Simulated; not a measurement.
A starting guess for Mg:

```xyz
2
Lattice="0.0000 3.3298 3.3298 3.3298 0.0000 3.3298 3.3298 3.3298 0.0000" Properties=species:S:1:pos:R:3 pbc="T T T"
Mg     0.0000     0.0000     0.0000
Mg     1.6649     1.6649     1.6649
```

Q: What pressure does PBE in a plane-wave PAW code find here?

A: 1.2 GPa.

Q: Cell and atoms are relaxed under the start's symmetry. What changes?

A: The volume grows by 9.2 % and the energy changes by -11 meV/atom; space group Fd-3m. Structure at the end of this first relaxation, on a coarse k-mesh:
```xyz
2
Lattice="0.0000 3.4289 3.4289 3.4289 0.0000 3.4289 3.4289 3.4289 0.0000" Properties=species:S:1:pos:R:3 pbc="T T T"
Mg     0.0000     0.0000     0.0000
Mg     1.7145     1.7145     1.7145
```

The start of the workflow was typed in or built on a structure type; neither database checked (COD, Materials Project) lists it. It is not the phase usual at ambient conditions (space group No. 194). The PBE relaxation kept the symmetry of its start; whether a distortion lowers the energy is not shown.

Potentials: the later of the program's two PAW sets.
